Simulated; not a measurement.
Is this MgSb7 stable against decomposition?

Computed with DFT PBE, scalar-relativistic, plane waves, PAW. Settings: cutoff 420 eV, Γ-centred meshes spaced at most about 0.3 Å⁻¹, and about 0.25 Å⁻¹ or finer for metals (2π included), Gaussian smearing. No spin polarisation.

The zero of energy is the elements' standard structures at the same level; no fitted shifts are applied.

These are static total energies at zero pressure. Spin–orbit coupling, which can matter for Sb, is left out.

The competitors are the elements and 8 reference phases of this chemical system (from databases or known types: Mg2Sb, Mg2Sb3, Mg3Sb, Mg3Sb2, Mg5Sb, MgSb, MgSb2, MgSb3), relaxed at the same level; other known phases may be missing.

The candidate was reached from: Si7Ge type (P-43m).

```cif
data_structure
_symmetry_space_group_name_H-M 'P 1'
_symmetry_Int_Tables_number 1
_cell_length_a 6.8333
_cell_length_b 6.8333
_cell_length_c 6.8333
_cell_angle_alpha 90.000
_cell_angle_beta 90.000
_cell_angle_gamma 90.000
_cell_volume 319.08
loop_
_atom_site_label
_atom_site_type_symbol
_atom_site_fract_x
_atom_site_fract_y
_atom_site_fract_z
_atom_site_occupancy
Mg1 Mg 0.00000 0.00000 0.00000 1
Sb1 Sb 0.24560 0.24560 0.24560 1
Sb2 Sb 0.00000 0.50000 0.50000 1
Sb3 Sb 0.50000 0.50000 0.00000 1
Sb4 Sb 0.50000 0.00000 0.50000 1
Sb5 Sb 0.75440 0.24560 0.75440 1
Sb6 Sb 0.75440 0.75440 0.24560 1
Sb7 Sb 0.24560 0.75440 0.75440 1
```

Q: Where does it stand against these competitors?

A: Not stable. Its formation energy is 0.182 eV/atom. The lowest competing mixture at this composition is this:

```
 phase     space group             source  share of atoms  ΔE_f (eV/atom)
    Sb               -            element          0.7917         -0.0015
Mg3Sb2  Ia-3 (No. 206)  Materials Project          0.2083          -0.386
```

The lowest database cell of Sb (-0.0015) lies slightly below the reference, hence the non-zero entry.

The mixture lies at -0.082 eV/atom, and the candidate lies 0.26 eV/atom above it. The candidate matches no cell in the subsets of the Crystallography Open Database and the Materials Project at hand. A phase this far over the hull is unlikely to be made. It holds Sb–Sb bonds in all directions (shortest 2.98 Å).
